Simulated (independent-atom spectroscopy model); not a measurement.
Calculated thin-foil intensities (RBEB ionisation, xraylib yields and rates) for an ideal detector. Only a fixed set of main lines is modelled (Kα, Kβ; from Sc Lℓ, Lη, Lα, Lβ1-4,6,15, Lγ1-3; from Gd Mα and Mβ, which are rough), and Siegbahn partners within 80 eV are merged at their weighted mean. Lines under 0.5 % are left out. Conditions: 60 keV beam, spectrum up to 40 keV.

Question: Every element of the compound shows at least one peak. Which elements are present, and in what ratio?

| energy (keV) | relative intensity |
| --- | --- |
| 2.503 | 1.2 |
| 2.767 | 1.1 |
| 2.838 | 31.3 |
| 2.990 | 11.6 |
| 3.062 | 2.7 |
| 3.133 | 30.2 |
| 3.172 | 2.5 |
| 3.317 | 11.6 |
| 3.329 | 0.96 |
| 3.389 | 2.9 |
| 3.528 | 3.0 |
| 3.718 | 1.2 |
| 3.951 | 0.54 |
| 4.993 | 4.1 |
| 5.589 | 1.1 |
| 5.633 | 100.0 |
| 6.196 | 6.4 |
| 6.206 | 43.4 |
| 6.317 | 9.4 |
| 6.370 | 0.94 |
| 6.587 | 16.7 |
| 7.183 | 7.5 |
| 7.482 | 3.8 |
| 21.020 | 1.9 |
| 21.177 | 3.7 |
| 22.984 | 1.6 |
| 23.174 | 2.9 |
| 23.809 | 0.99 |
| 26.083 | 0.81 |
| 39.522 | 0.79 |

In this model the signal per atom, relative to the largest, is 1.00 for the peak at 2.838, 0.964 for the peak at 3.133, 0.798 for the peak at 5.633.

Answer: Sm₄CdPd. Assignments: 2.503 Pd Lℓ, 2.767 Cd Lℓ, 2.838 Pd Lα1,2, 2.990 Pd Lβ1, 3.062 Pd Lβ3,4, 3.133 Cd Lα1,2, 3.172 Pd Lβ2,15, 3.317 Cd Lβ1, 3.329 Pd Lγ1, 3.389 Cd Lβ3,4, 3.528 Cd Lβ2,15, 3.718 Cd Lγ1, 3.951 Cd Lγ2,3, 4.993 Sm Lℓ, 5.589 Sm Lη, 5.633 Sm Lα1,2, 6.196 Sm Lβ4, 6.206 Sm Lβ1, 6.317 Sm Lβ3, 6.370 Sm Lβ6, 6.587 Sm Lβ2,15, 7.183 Sm Lγ1, 7.482 Sm Lγ2,3, 21.020 Pd Kα2, 21.177 Pd Kα1, 22.984 Cd Kα2, 23.174 Cd Kα1, 23.809 Pd Kβ1,3, 26.083 Cd Kβ1,3, 39.522 Sm Kα2. Intensity over signal per atom gives Pd 31.3/1.00 ≈ 31, Cd 30.2/0.964 ≈ 31, Sm 100.0/0.798 ≈ 130, in the ratio 1 : 1 : 4.
